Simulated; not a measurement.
Relaxed-ion elastic tensor of BP (rock salt, Fm-3m) in GPa (Voigt order), DFT-PBEsol with PAW potentials; density 3.52 g/cm³, 9.86 Å³ per atom.

```
 240   137   137   0.0   0.0   0.0
 137   240   137   0.0   0.0   0.0
 137   137   240   0.0   0.0   0.0
 0.0   0.0   0.0  61.2   0.0   0.0
 0.0   0.0   0.0   0.0  61.2   0.0
 0.0   0.0   0.0   0.0   0.0  61.2
```

Question: Is the crystal mechanically stable?

Answer: Yes: the smallest eigenvalue of C is 61.2 GPa.

Question: Work out the Voigt, Reuss and Hill averages.

Answer: K_V = 171, K_R = 171, K_H = 171; G_V = 57.3, G_R = 56.9, G_H = 57.1 GPa.

Question: Give Young's modulus, Poisson's ratio, Pugh's ratio and the universal anisotropy index.

Answer: E = 9KG/(3K + G) = 154 GPa; ν = 0.35; K/G = 3.00 (ductile by the Pugh limit of 1.75); A_U = 5G_V/G_R + K_V/K_R − 6 = 0.04.

Question: Estimate the sound speeds and the Debye temperature.

Answer: v_l = √((K + 4G/3)/ρ) = 8390 m/s, v_t = √(G/ρ) = 4030 m/s, mean 4530 m/s; Θ = (h/k)(3n/4πV)^(1/3) v_m = 629 K.

Question: Give the Zener ratio and Young's modulus along [100], [110] and [111].

Answer: A = 2C44/(C11 − C12) = 1.19; 1/E = S11 − 2(S11 − S12 − S44/2)Γ with Γ = 0, 1/4, 1/3 gives 141, 157, 164 GPa.

Question: Solve the Christoffel equation for the three sound speeds along [100], [110], [111].

Answer: Eigenvalues of C_ijkl n_j n_l equal ρv². In km/s, slowest first: [100] 4.17, 4.17, 8.26; [110] 3.83, 4.17, 8.43; [111] 3.94, 3.94, 8.48.

The start of the workflow was typed in or built on a structure type; neither database checked (COD, Materials Project) lists it. It is not the phase usual at ambient conditions (space group No. 216). The cell was relaxed with PBEsol under the symmetry of its start; of distortions, only those at the zone centre were tested. Its formation energy is positive at this level, so the cell may be metastable or incomplete. As this level gives no gap, shear constants depend on the k-mesh and smearing (Fermi–Dirac, 0.1 eV here).

Potentials: the earlier of the program's two PAW sets. The files were generated under PBE; for other functionals the program regenerates the frozen cores, and for LDA and PBEsol the local potential too.
